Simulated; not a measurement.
FeAs2:
```cif
data_As4Fe2
_chemical_formula_sum 'Fe2 As4'
_space_group_name_H-M_alt 'P 1'
_space_group_IT_number 1
_cell_length_a 5.30337
_cell_length_b 5.98870
_cell_length_c 2.88665
_cell_angle_alpha 90.000
_cell_angle_beta 90.000
_cell_angle_gamma 90.000
loop_
_space_group_symop_operation_xyz
  'x, y, z'
loop_
_atom_site_label
_atom_site_type_symbol
_atom_site_fract_x
_atom_site_fract_y
_atom_site_fract_z
_atom_site_occupancy
Fe1 Fe 0.00000 0.00000 0.00000 1
Fe2 Fe 0.50000 0.50000 0.50000 1
As1 As 0.17902 0.36104 0.00000 1
As2 As 0.82098 0.63896 0.00000 1
As3 As 0.67902 0.13896 0.50000 1
As4 As 0.32098 0.86104 0.50000 1
```

Relaxed with DFT-PBE with PAW potentials. Indices refer to the conventional cell of Pnnm, a = 5.303 Å, b = 5.989 Å, c = 2.887 Å, α = β = γ = 90.00°.

### Question
Simulate the powder diffraction pattern (Cu Kα, λ = 1.54184 Å; lines above 1 %) up to 2θ = 90°.

### Answer
Simulated powder pattern, Cu Kα, λ = 1.54184 Å (kinematic, ideal powder, no thermal factors, no anomalous dispersion; the 30 strongest lines at most, above 1 %, up to 2θ = 90°):

```tsv
2θ (°)	d (Å)	I/Imax (%)	hkl
22.39	3.970	4.6	(110)
29.84	2.994	4.1	(020)
34.39	2.607	100	(120)
34.49	2.600	8.5	(011)
35.40	2.535	78	(101)
37.08	2.425	37	(210)
38.56	2.335	88	(111)
45.70	1.985	13	(220)
46.96	1.935	9.4	(121)
48.74	1.868	26	(130)
49.07	1.857	55	(211)
54.09	1.695	34	(310)
56.01	1.642	47	(031)
56.24	1.636	36	(221)
57.81	1.595	4.2	(230)
58.88	1.568	11	(131)
61.51	1.508	8.6	(301)
64.57	1.443	18	(002)
69.85	1.347	8.7	(321)
72.50	1.304	13	(240)
73.10	1.294	7.7	(410)
75.25	1.263	20	(122)
76.87	1.240	8.5	(212)
81.49	1.181	4.8	(411)
82.66	1.167	4.1	(222)
84.90	1.142	9.6	(132)
87.21	1.118	16	(421)
88.35	1.106	4.0	(051)
89.09	1.099	16	(312)
89.86	1.092	4.4	(250)
```

The workflow started from a Materials Project entry (that database holds measured and hypothetical structures alike); the Crystallography Open Database files this formula in space group No. 58, but the cells were not matched. Whether it is the stable phase at ambient conditions was not checked. The cell was relaxed with PBE under the symmetry of its start; whether a distortion lowers the energy is not shown. The run is not spin-polarised.

Potentials: the later of the program's two PAW sets.
